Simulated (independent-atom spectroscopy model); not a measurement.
Simulated characterisation of MgAl₂C₂

Density 2.956 g/cm³ (from a cell in the Crystallography Open Database); formula mass 102 g/mol; mass fractions Mg 23.8 %, Al 52.7 %, C 23.5 %.

**Electron mean free paths.** Computed with TPP-2M (inelastic) and free-atom Dirac partial waves (elastic, transport); the effective attenuation length for overlayers is L = λ(1 − 0.738 ω) with albedo ω = λ/(λ + λ_tr). The TPP-2M gap parameter is set to 0, which shortens the paths if the solid is an insulator. Both formulas are extrapolated above 2 keV.

TPP-2M valence count per formula unit: 16; free-electron plasmon energy 19.6 eV.

| energy (eV) | inelastic λ (nm) | elastic (nm) | transport (nm) | albedo | attenuation length (nm) |
| --- | --- | --- | --- | --- | --- |
| 100 | 0.529 | 0.272 | 0.660 | 0.445 | 0.355 |
| 200 | 0.733 | 0.406 | 1.42 | 0.340 | 0.549 |
| 300 | 0.939 | 0.527 | 2.38 | 0.283 | 0.743 |
| 424 | 1.19 | 0.667 | 3.84 | 0.236 | 0.979 |
| 1160 | 2.51 | 1.39 | 17.0 | 0.128 | 2.27 |
| 3000 | 5.38 | 3.01 | 79.2 | 0.064 | 5.13 |
| 8000 | 12.3 | 7.17 | 432 | 0.028 | 12.0 |
| 10000 | 14.8 | 8.77 | 638 | 0.023 | 14.6 |

**Photon attenuation.** Computed as the mass-weighted sum of elemental attenuation coefficients from the Elam tables.

```
hν (keV)  μ/ρ (cm²/g)  half-value layer (mm)  photo (%)  coherent (%)  incoherent (%)
      15        5.897                  0.398       93.4           4.4             2.3
      20        2.576                  0.910       87.9           6.5             5.6
      30       0.8765                   2.68       72.4          10.2            17.4
    38.5       0.5012                   4.68       57.3          11.9            30.8
      50       0.3164                   7.41       39.4          12.0            48.6
   59.54       0.2510                   9.34       28.3          11.1            60.6
   122.1       0.1500                   15.6        4.6           4.9            90.5
     240       0.1148                   20.4        0.7           1.7            97.6
     250       0.1130                   20.8        0.6           1.6            97.8
   661.7      0.07567                   31.0        0.1           0.3            99.6
```

**Photoelectron survey.** Peak areas are calculated for a homogeneous solid (computed cross sections, dipole angular factors, TPP-2M paths, tabulated binding energies of the elements, no chemical shifts). The TPP-2M gap parameter is set to 0, which shortens the paths if the solid is an insulator. At this photon energy non-dipole terms are ignored and TPP-2M is extrapolated. Listed are full shells bound by more than 14 eV, with kinetic energy above 150 eV and area above 1 % of the strongest (a doublet is listed only if both partners pass the cuts on binding and kinetic energy, and then whole if its stronger partner passes 1 %); Auger lines and the 2s levels of N, O and F are left out, and shallow levels are bands in real solids.

Conditions: photon energy 9251.7 eV, 54.7° between source and analyser.

```csv
binding energy (eV),assignment,relative intensity
88.6,Mg 2s,2.5
117.8,Al 2s,7.3
284.2,C 1s,4.3
1303.0,Mg 1s,37.2
1559.0,Al 1s,100.0
```

**Electron-excited X-ray lines.** Simulated for a thin foil from relativistic binary-encounter-Bethe cross sections with tabulated yields, Coster-Kronig feeding and branching; no absorption or detector response. Only a fixed set of main lines is modelled (Kα, Kβ; from Sc Lℓ, Lη, Lα, Lβ1-4,6,15, Lγ1-3; from Gd Mα and Mβ, which are rough), and Siegbahn partners within 80 eV are merged at their weighted mean. Lines under 0.5 % are left out.

Conditions: 100 keV beam, spectrum up to 40 keV.

| energy (keV) | assignment | relative intensity |
| --- | --- | --- |
| 0.277 | C Kα1,2 | 49.6 |
| 1.254 | Mg Kα1,2 | 47.3 |
| 1.487 | Al Kα1,2 | 100.0 |
| 1.554 | Al Kβ1,3 | 1.3 |
